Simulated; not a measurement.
A starting guess for SrTe:

```yaml
crystal:
  lattice:
    - [0.00000, 3.23500, 3.23500]
    - [3.23500, 0.00000, 3.23500]
    - [3.23500, 3.23500, 0.00000]
  atoms:
    - { symbol: Sr, position: [0.00000, 0.00000, 0.00000] }
    - { symbol: Te, position: [0.50000, 0.50000, 0.50000] }
```

Q: What pressure does LDA in a plane-wave PAW code find here?

A: 1.1 GPa.

Q: Cell and atoms are relaxed under the start's symmetry. What changes?

A: The volume grows by 2.6 % and the energy changes by -3 meV/atom; space group Fm-3m. Structure at the end of this first relaxation, on a coarse k-mesh:
```yaml
crystal:
  lattice:
    - [0.00000, 3.26331, 3.26331]
    - [3.26331, 0.00000, 3.26331]
    - [3.26331, 3.26331, 0.00000]
  atoms:
    - { symbol: Sr, position: [0.00000, 0.00000, 0.00000] }
    - { symbol: Te, position: [0.50000, 0.50000, 0.50000] }
```

Symmetry was held in the LDA relaxation. Scalar-relativistic: spin–orbit coupling is off unless named, which matters more the heavier the elements.

Potentials: the later of the program's two PAW sets.
